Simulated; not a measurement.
ZnCdTe$_{2}$ in space group R3m (No. 160; Zn on 3a, Cd on 3a, Te on 3a, Te on 3a) at seven volumes, DFT-LDA with PAW potentials, shape and atoms relaxed at each. One row is withheld.

```json
[
 {"V (Å³/atom)": "27.164", "P (GPa)": "5.82", "gap on the k-mesh (eV)": "1.00"},
 {"V (Å³/atom)": "28.059", "P (GPa)": "3.54", "gap on the k-mesh (eV)": "0.90"},
 {"V (Å³/atom)": "28.955", "P (GPa)": "1.62", "gap on the k-mesh (eV)": "0.80"},
 {"V (Å³/atom)": "29.850", "P (GPa)": "0.00", "gap on the k-mesh (eV)": "0.70"},
 {"V (Å³/atom)": "30.746", "P (GPa)": "?", "gap on the k-mesh (eV)": "?"},
 {"V (Å³/atom)": "31.641", "P (GPa)": "-2.53", "gap on the k-mesh (eV)": "0.52"},
 {"V (Å³/atom)": "32.537", "P (GPa)": "-3.49", "gap on the k-mesh (eV)": "0.44"}
]
```

Problem. Fit the shown pressures and predict the withheld one.

Solution. P = (3/2)B₀(x^(7/2) − x^(5/2))[1 + (3/4)(B′ − 4)(x − 1)] with x = (V₀/V)^(2/3). Least squares on the six rows gives V₀ = 29.849 Å³/atom, B₀ = 49.5 GPa, B′ = 4.66. At V = 30.746, x = 0.9805 and P = -1.37 GPa. The run itself gave -1.37 GPa.

Problem. Do the same for the gap.

Solution. A parabola in y = ln(V/V₀) gives E_g = 0.70 + (-3.1)y + (1)y² eV; at y = 0.0296 that is 0.61 eV. The run gave 0.61 eV.

The workflow started from a Materials Project entry (that database holds measured and hypothetical structures alike); the Crystallography Open Database copy checked does not list it. Whether it is the stable phase at ambient conditions was not checked. The cell was relaxed with LDA under the symmetry of its start; of distortions, only those at the zone centre were tested. Scalar-relativistic: spin–orbit coupling is off unless named, which matters more the heavier the elements.

Potentials: the later of the program's two PAW sets.
